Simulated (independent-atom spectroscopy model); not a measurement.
Calculated for a thin film: kinematic factor at the mean atomic weight, Rutherford cross section in the laboratory frame with L'Ecuyer screening, area = atoms × cross section. Energy loss, isotope splitting and nuclear resonances are left out, resolution is ideal, and atoms about as light as the ion give no peak. Conditions: 3 MeV ⁷Li ions, scattering angle 165°.

Q: Every element of the compound shows at least one peak. Which elements are present, and in what ratio?

```tsv
energy (keV)	relative intensity
1251	100.0
1679	99.6
1871	81.7
```

In this model the signal per atom, relative to the largest, is 0.306 for the peak at 1251, 0.609 for the peak at 1679, 1.00 for the peak at 1871.

A: Ti₂NiS₄. Assignments: 1251 S, 1679 Ti, 1871 Ni. Intensity over signal per atom gives S 100.0/0.306 ≈ 330, Ti 99.6/0.609 ≈ 160, Ni 81.7/1.00 ≈ 82, in the ratio 4 : 2 : 1.
